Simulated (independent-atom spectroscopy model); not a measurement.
Calculated thin-foil intensities (RBEB ionisation, xraylib yields and rates) for an ideal detector. Only a fixed set of main lines is modelled (Kα, Kβ; from Sc Lℓ, Lη, Lα, Lβ1-4,6,15, Lγ1-3; from Gd Mα and Mβ, which are rough), and Siegbahn partners within 80 eV are merged at their weighted mean. Lines under 0.5 % are left out. Conditions: 200 keV beam, spectrum up to 10 keV.

Question: Which composition gives this spectrum?

```csv
energy (keV),relative intensity
1.120,0.88
1.282,18.8
1.317,8.0
1.384,1.1
2.503,3.7
2.660,1.1
2.838,100.0
2.990,37.1
3.062,8.6
3.087,0.69
3.172,8.1
3.188,0.76
3.329,3.1
3.553,1.5
3.604,20.3
3.844,8.9
3.915,3.4
4.101,2.6
4.349,1.1
4.600,0.69
```

In this model the signal per atom, relative to the largest, is 0.925 for the peak at 1.282, 0.983 for the peak at 2.838, 1.00 for the peak at 3.604.

A. SbAsPd₅
B. SbAsPd
C. Sb₂As₂Pd₃
D. Sb₂As₃Pd₅

Answer: A. Assignments: 1.120 As Lℓ, 1.282 As Lα1,2, 1.317 As Lβ1, 1.384 As Lβ3,4, 2.503 Pd Lℓ, 2.660 Pd Lη, 2.838 Pd Lα1,2, 2.990 Pd Lβ1, 3.062 Pd Lβ3,4, 3.087 Pd Lβ6, 3.172 Pd Lβ2,15, 3.188 Sb Lℓ, 3.329 Pd Lγ1, 3.553 Pd Lγ2,3, 3.604 Sb Lα1,2, 3.844 Sb Lβ1, 3.915 Sb Lβ3,4, 4.101 Sb Lβ2,15, 4.349 Sb Lγ1, 4.600 Sb Lγ2,3. Intensity over signal per atom gives As 18.8/0.925 ≈ 20, Pd 100.0/0.983 ≈ 100, Sb 20.3/1.00 ≈ 20, in the ratio 1 : 5 : 1.
